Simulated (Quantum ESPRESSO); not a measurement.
# Li2AlBH8 (changed cell): field gradients at the nuclei

```xyz
12
Lattice="4.5695 0.0000 0.0000 -2.2848 3.9573 0.0000 0.0000 0.0000 8.2353" Properties=species:S:1:pos:R:3 pbc="T T T"
Li     0.0000     2.6382     0.8755
Li     2.2848     1.3191     5.4922
Al     0.0000     2.6382     4.3035
B      2.2848     1.3191     0.2674
H      0.0000     2.6382     2.6920
H      2.2848     1.3191     7.2792
H      0.0000     1.1661     4.9619
H      3.2918     0.7377     0.6680
H      1.2749     3.3743     4.9619
H      2.2848     2.4819     0.6680
H     -1.2749     3.3743     4.9619
H      1.2777     0.7377     0.6680
```
The cell was made here from a computed Materials Project entry: one of 2 B replaced by Al, cell and atoms relaxed (PBE without dispersion, pw.x of a modified build of Quantum ESPRESSO, symmetry kept). The parent is LiBH4 in P6₃mc; whether this form has been observed was not checked. The swapped cell is a model, not a known phase. Stability against distortions was not tested.

Computed: field gradients by a PBE PAW density (pw.x of Quantum ESPRESSO, JTH datasets) with the all-electron reconstruction of Petrilli and co-workers, 30 Ha, k-mesh 6×6×4 through Γ.

```tsv
site	site symmetry	Vzz (a.u.)	η_Q	∣C_Q∣ (MHz)
Li1 (atom 1)	3m	under 0.02	–	under 0.19 (⁷Li)
Li2 (atom 2)	3m	under 0.02	–	under 0.19 (⁷Li)
Al (atom 3)	3m	0.062	0.00	2.14 (²⁷Al)
B (atom 4)	3m	0.035	0.00	0.33 (¹¹B)
H1 (atom 5)	3m	0.133	0.00	0.089 (²H)
H2 (atom 6)	3m	0.229	0.00	0.15 (²H)
H3 (atoms 7, 9, 11)	m	0.090	0.09	0.061 (²H)
H4 (atoms 8, 10, 12)	m	0.174	0.11	0.12 (²H)
```

Quadrupole moments taken as inputs (sizes, barn, from the tables of PySCF and pymatgen): ⁷Li 0.0401, ²⁷Al 0.1466, ¹¹B 0.0406, ²H 0.00286.

Principal values are ordered |Vxx| ≤ |Vyy| ≤ |Vzz|, η = (Vxx − Vyy)/Vzz, and C_Q = eQVzz/h is given by its size. Cores are frozen. Against all-electron runs on small test molecules, this scheme's |Vzz| missed by −7 % on Al, +19 % on B, −3 to +1 % on H.
